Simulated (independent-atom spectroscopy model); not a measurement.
Calculated by the mixture rule from the Elam, Ravel and Sieber tables (narrow beam).

Q: What fraction of a narrow beam of 50 keV photons passes 0.53 mm of ThAl₁₀Fe₂ (density 5.032 g/cm³)?

A: The formula mass is 613.4 g/mol (xraylib weights).

```csv
element,atoms,mass fraction,μ/ρ (cm²/g),product
Th,1,0.3782,10.52,3.978
Al,10,0.4397,0.3682,0.1619
Fe,2,0.1821,1.957,0.3564
```

The sum is μ/ρ = 4.497 cm²/g, so μ = 22.63 cm⁻¹ and the transmission is exp(−μt) = 0.301.
